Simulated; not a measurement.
Starting cell, hypothetical Bi2Te3 (space group P-3m1):

```xyz
10
Lattice="8.8688 0.0000 0.0000 -2.2172 3.8403 0.0000 0.0000 0.0000 11.1471" Properties=species:S:1:pos:R:3 pbc="T T T"
Bi     0.0000     2.5602     2.0613
Bi     4.4344     2.5602     2.0613
Bi     2.2172     1.2801     9.0858
Bi     6.6516     1.2801     9.0858
Te     0.0000     0.0000     0.0000
Te     4.4344     0.0000     0.0000
Te     0.0000     2.5602     7.3647
Te     4.4344     2.5602     7.3647
Te     2.2172     1.2801     3.7824
Te     6.6516     1.2801     3.7824
```

The atoms are displaced by Q × the pattern below (from a DFPT mode at M = (0.5, 0.0, 0.0), largest move 1; Q in Å), at fixed cell. (q is in reciprocal vectors of the primitive cell; the cell shown is doubled to hold the pattern.)

```json
[
 {"atom": "Bi1", "x": "0.073", "y": "-0.127", "z": "0.000"},
 {"atom": "Bi2", "x": "-0.073", "y": "0.127", "z": "0.000"},
 {"atom": "Bi3", "x": "-0.073", "y": "0.127", "z": "0.000"},
 {"atom": "Bi4", "x": "0.073", "y": "-0.127", "z": "0.000"},
 {"atom": "Te5", "x": "0.500", "y": "-0.866", "z": "0.000"},
 {"atom": "Te6", "x": "-0.500", "y": "0.866", "z": "0.000"},
 {"atom": "Te7", "x": "0.391", "y": "-0.678", "z": "0.000"},
 {"atom": "Te8", "x": "-0.391", "y": "0.678", "z": "0.000"},
 {"atom": "Te9", "x": "-0.391", "y": "0.678", "z": "0.000"},
 {"atom": "Te10", "x": "0.391", "y": "-0.678", "z": "0.000"}
]
```

Method: PBE (plane waves to 420 eV, PAW, scalar-relativistic). k mesh 9×9×3 (Γ-centred), Fermi-Dirac smearing 0.05 eV. E stands for the smeared free energy. Bi2Te3 was placed on the given prototype; in this space group it isn't among the measured cells at hand, so it is a hypothetical phase, unless it forms under other conditions; the measured ambient cells at hand have space group No. 166. Bi2Te3 was relaxed with its symmetry unable to fall. Spin-orbit coupling is left out, though Bi and Te are heavy. The zero of ΔE is the undisplaced structure.

| Q (Å) | ΔE (meV/cell) |
|---|---|
| -0.1000 | 98.1 |
| -0.0833 | withheld |
| -0.0667 | 43.6 |
| -0.0500 | 24.5 |
| -0.0333 | 10.9 |
| -0.0167 | 2.7 |
| 0.0000 | 0.0 |
| 0.0167 | 2.7 |
| 0.0333 | 10.9 |
| 0.0500 | 24.5 |
| 0.0667 | 43.6 |
| 0.0833 | withheld |
| 0.1000 | 98.1 |

Question: Fit an even polynomial form (powers 2, 4) to the given rows and predict ΔE at Q = -0.0833.

Answer: Least squares on the 11 given rows: ΔE = (9797)·Q² + (1314)·Q⁴, in meV/cell with Q in Å; root-mean-square residual 0.02 meV/cell. At -0.0833 the fit gives 68.0 meV/cell; the calculation gives 68.1 meV/cell, so the two agree within the rounding of Q and ΔE. The quartic term is so small here that its coefficient is only rough. The quadratic term alone would give 68.0 meV/cell.

(For displaced atoms, the force is minus the slope of the energy, and its curvature is a force constant, which sets phonon frequencies.)
